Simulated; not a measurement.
Hypothetical MoS2 (fluorite): frozen-phonon scan

Relaxed hypothetical MoS2 (fluorite):

```xyz
6
Lattice="0.0000 5.9480 5.9480 2.9740 2.9740 5.9480 2.9740 2.9740 0.0000" Properties=species:S:1:pos:R:3 pbc="T T T"
Mo     0.0000     0.0000     0.0000
Mo     2.9740     5.9480     2.9740
S      1.4870     1.4870     1.4870
S      1.4870     4.4610     4.4610
S      4.4610     4.4610     4.4610
S      4.4610     7.4350     7.4350
```

The atoms are displaced by Q × the pattern below (from a DFPT mode at X = (0.5, 0.5, 0.0), largest move 1; Q in Å), at fixed cell. (q is in reciprocal vectors of the primitive cell; the cell shown is doubled to hold the pattern.)

| atom | x | y | z |
|---|---|---|---|
| S3 | 0.000 | 0.000 | -1.000 |
| S4 | 0.000 | 0.000 | 1.000 |
| S5 | 0.000 | 0.000 | -1.000 |
| S6 | 0.000 | 0.000 | 1.000 |

Atoms not listed stay in place.

All values below come from PBE (plane waves to 420 eV, PAW, scalar-relativistic). k mesh 14×14×14 (Γ-centred), Fermi-Dirac smearing 0.05 eV. E stands for the smeared free energy. With partly filled bands, energies and forces of such displacements shift with the k mesh and the smearing. MoS2 was placed on the fluorite prototype; in this space group it isn't among the measured cells at hand, so it is a hypothetical phase, unless it forms under other conditions; the measured ambient cells at hand have space group No. 194. MoS2 was relaxed with its symmetry unable to fall. Relaxed MoS2 ends ferromagnetic. Other magnetic orders were not checked, so this need not be the ground state. ΔE is measured from the undisplaced structure.

```tsv
Q (Å)	ΔE (eV/cell)	−dE/dQ from forces (eV/Å)	moment (μB/cell)
-0.275	0.088	1.756	2.82
-0.229	0.020	1.192	3.12
-0.183	-0.022	0.645	3.37
-0.138	-0.039	0.113	3.55
-0.092	-0.033	-0.345	3.65
-0.046	-0.012	-0.476	3.71
0.000	0.000	0.000	3.74
0.046	-0.012	0.476	3.71
0.092	-0.033	0.345	3.65
0.138	-0.039	-0.113	3.55
0.183	-0.022	-0.645	3.37
0.229	0.020	-1.192	3.12
0.275	0.088	-1.756	2.82
```

Read from the data:

| Property | Value |
|---|---|
| Energy at Q = 0.275 Å | 88 meV/cell |
| Space group of the distorted cell | P4_2/nmc (No. 137), lowered from Fm-3m |
| Symmetry of the curve | even: the same for both signs |
| Shape of the curve | a double well: the undisplaced structure is a maximum between two minima |
| Position of the deepest minimum (fit) | 0.130 Å from zero |
| Depth of the well (fit) | 39 meV/cell, cell held fixed |

(A displaced cell: forces are minus the slopes of the energy, force constants its curvatures, and phonons follow from these.)
